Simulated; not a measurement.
According to DFT-r²SCAN with PAW potentials, IrC in the zinc blende structure (F-43m) relaxes to a = 4.600 Å. Ir has 4 nearest neighbours from 1.99 Å (tetrahedral); C has 4 nearest neighbours from 1.99 Å (tetrahedral). Its formation energy from the elements is 0.48 eV/atom, with no fitted shifts.

Electronic character: metallic (no gap). Gap from r²SCAN with spin–orbit coupling: none (metallic).

An equation-of-state fit gives a bulk modulus of 291 GPa. The relaxed-ion elastic constants in GPa are C11 = 368, C12 = 253, C44 = 116. The elastic constants imply a Debye temperature near 365 K.

The start of the workflow was typed in or built on a structure type; neither database checked (COD, Materials Project) lists it. Whether it is the stable phase at ambient conditions was not checked. The cell was relaxed with r²SCAN under the symmetry of its start; whether a distortion lowers the energy is not shown. No spin polarisation was allowed. Its formation energy is positive at this level, so the cell may be metastable or incomplete. As this level gives no gap, shear constants depend on the k-mesh and smearing (Fermi–Dirac, 0.1 eV here). The references are the lowest solids computed at this level, not always the standard phases. Spin–orbit coupling is left out wherever it is not named.

Potentials: the earlier of the program's two PAW sets. The files were generated under PBE; for other functionals the program regenerates the frozen cores, and for LDA and PBEsol the local potential too.
